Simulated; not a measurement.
Formation energies at 0 K from DFT-r²SCAN with PAW potentials, against the elements in the same set-up, with no fitted corrections:

| phase | ΔH_f (eV/atom) |
|---|---|
| SiMo3, A15 (Cr3Si type) | -0.334 |
| Si2Mo, MoSi2 or CaC2 type | -0.472 |
| Si3Mo5, I4/mcm (Si on 8h, Si on 4a, Mo on 16k, Mo on 4b) | -0.401 |

Q: Is Si3Mo5, I4/mcm (Si on 8h, Si on 4a, Mo on 16k, Mo on 4b) stable against these phases and the elements?

A: The lowest competing mixture is 0.70 SiMo3 + 0.30 Si2Mo (fractions of atoms) at -0.375 eV/atom, so Si3Mo5 lies about 25 meV/atom below it and is stable within this set. The full set behind this holds at least three quarters of the ordered compounds of these elements in the selection from the Crystallography Open Database that was checked; others could change the result.

Standing as an ambient phase not checked: Si3Mo5, I4/mcm (Si on 8h, Si on 4a, Mo on 16k, Mo on 4b). All cells were relaxed under the symmetry of their starts (and spin orders); stability against distortions was not tested throughout. Rows with no word on spin ran without spin polarisation. Spin–orbit coupling is left out wherever it is not named.

Potentials: the later of the program's two PAW sets.

Formation energies count from the lowest solids of the elements computed at the same level, not from gases.
